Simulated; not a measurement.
TiC (rock salt), relaxed and computed with several functionals (plane waves, PAW).

```tsv
functional	a (Å)	ΔH_f (eV/atom)	B₀ by P(V) fit (GPa)
PBEsol	4.293	-0.91	267
PBE	4.333	-0.83	250
r²SCAN	4.328	-0.98	262
```

All cells were relaxed under the symmetry of their starts (and spin orders); stability against distortions was not tested throughout. Rows with no word on spin ran without spin polarisation.

Potentials: the later of the program's two PAW sets.

The program is a plane-wave DFT code.

Formation energies count from the lowest solids of the elements computed at the same level, not from gases.
